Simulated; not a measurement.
HfSi$_{2}$ (C49 type, space group Cmcm)

```yaml
crystal:
  lattice:
    - [1.84139, -7.29901, 0.00000]
    - [1.84139, 7.29901, 0.00000]
    - [0.00000, 0.00000, 3.65821]
  atoms:
    - { symbol: Si, position: [0.94568, 0.05432, 0.75000] }
    - { symbol: Si, position: [0.05432, 0.94568, 0.25000] }
    - { symbol: Si, position: [0.24976, 0.75024, 0.75000] }
    - { symbol: Si, position: [0.75024, 0.24976, 0.25000] }
    - { symbol: Hf, position: [0.60551, 0.39449, 0.75000] }
    - { symbol: Hf, position: [0.39449, 0.60551, 0.25000] }
```

This relaxed cell (volume V₀) is scaled evenly in all directions, its shape held. The atoms relax within the cell's symmetry.

Method: PBE (plane waves to 420 eV, PAW, scalar-relativistic). k mesh 13×13×13 (Γ-centred), Fermi-Dirac smearing 0.05 eV. Energies are smeared free energies. Stress and pressure are positive under compression. With the shape held, the modulus is that of even scaling; a crystal free to change shape is softer. HfSi2 is run without spin polarisation. HfSi2 was relaxed with its symmetry unable to fall. Relaxed HfSi2 has the space group of a phase filed in the COD or a table of measured cells, and wasn't matched to it further. Spin-orbit coupling is left out, though Hf is heavy. ΔE is measured from the relaxed starting cell. The last digit holds for this mesh only.

```json
[
 {"V (Å³/atom)": "15.406", "ΔE (meV/atom)": "27.0"},
 {"V (Å³/atom)": "15.602", "ΔE (meV/atom)": "16.9"},
 {"V (Å³/atom)": "15.799", "ΔE (meV/atom)": "9.3"},
 {"V (Å³/atom)": "15.996", "ΔE (meV/atom)": "4.0"},
 {"V (Å³/atom)": "16.192", "ΔE (meV/atom)": "1.0"},
 {"V (Å³/atom)": "16.389", "ΔE (meV/atom)": "0.0"},
 {"V (Å³/atom)": "16.586", "ΔE (meV/atom)": "0.9"},
 {"V (Å³/atom)": "16.782", "ΔE (meV/atom)": "3.7"},
 {"V (Å³/atom)": "16.979", "ΔE (meV/atom)": "8.2"},
 {"V (Å³/atom)": "17.176", "ΔE (meV/atom)": "withheld"},
 {"V (Å³/atom)": "17.372", "ΔE (meV/atom)": "21.9"}
]
```

Question: Fit a third-order Birch-Murnaghan form (E₀, V₀, B₀, B₀′ free) to the given rows and predict ΔE at V = 17.176.

Answer: Least squares on the 10 given rows: ΔE = E₀ + (9V₀B₀/16)·y²·[2 + (B₀′ − 4)y], y = (V₀/V)^(2/3) − 1, with V₀ = 16.389 Å³/atom, B₀ = 131.8 GPa (160.2 GPa = 1 eV/Å³; the term in eV is multiplied by 1000), B₀′ = 4.22, E₀ = -0.02 meV/atom; root-mean-square residual 0.02 meV/atom. At 17.176 the fit gives 14.3 meV/atom; the calculation gives 14.3 meV/atom, the same to the digits shown. For the pressure the fit gives -5.6 GPa against the computed -5.6 GPa.

(A scan under strain: stresses follow from slopes of the energy per volume, elastic moduli from its curvatures.)
